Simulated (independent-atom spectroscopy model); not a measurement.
Calculated thin-foil intensities (RBEB ionisation, xraylib yields and rates) for an ideal detector. Only a fixed set of main lines is modelled (Kα, Kβ; from Sc Lℓ, Lη, Lα, Lβ1-4,6,15, Lγ1-3; from Gd Mα and Mβ, which are rough), and Siegbahn partners within 80 eV are merged at their weighted mean. Lines under 0.5 % are left out. Conditions: 80 keV beam, spectrum up to 20 keV.

Q: Every element of the compound shows at least one peak. Which elements are present, and in what ratio?

```tsv
energy (keV)	relative intensity
0.525	100.0
1.582	3.8
1.649	1.4
1.806	96.3
1.872	41.3
1.902	0.56
1.943	5.7
1.979	72.6
2.052	28.0
2.196	0.72
8.041	1.8
9.167	36.7
10.510	2.2
10.708	13.4
10.868	2.7
10.919	6.7
12.513	2.6
12.841	0.56
12.924	0.72
14.142	41.2
15.832	6.5
16.085	0.84
```

In this model the signal per atom, relative to the largest, is 0.345 for the peak at 0.525, 0.663 for the peak at 1.806, 1.00 for the peak at 1.979.

A: Sr₂IrO₄. Assignments: 0.525 O Kα1,2, 1.582 Sr Lℓ, 1.649 Sr Lη, 1.806 Sr Lα1,2, 1.872 Sr Lβ1, 1.902 Sr Lβ6, 1.943 Sr Lβ3,4, 1.979 Ir Mα1,2, 2.052 Ir Mβ, 2.196 Sr Lγ2,3, 8.041 Ir Lℓ, 9.167 Ir Lα1,2, 10.510 Ir Lβ4, 10.708 Ir Lβ1, 10.868 Ir Lβ3, 10.919 Ir Lβ2,15, 12.513 Ir Lγ1, 12.841 Ir Lγ2, 12.924 Ir Lγ3, 14.142 Sr Kα1,2, 15.832 Sr Kβ1,3, 16.085 Sr Kβ2. Intensity over signal per atom gives O 100.0/0.345 ≈ 290, Sr 96.3/0.663 ≈ 150, Ir 72.6/1.00 ≈ 73, in the ratio 4 : 2 : 1.
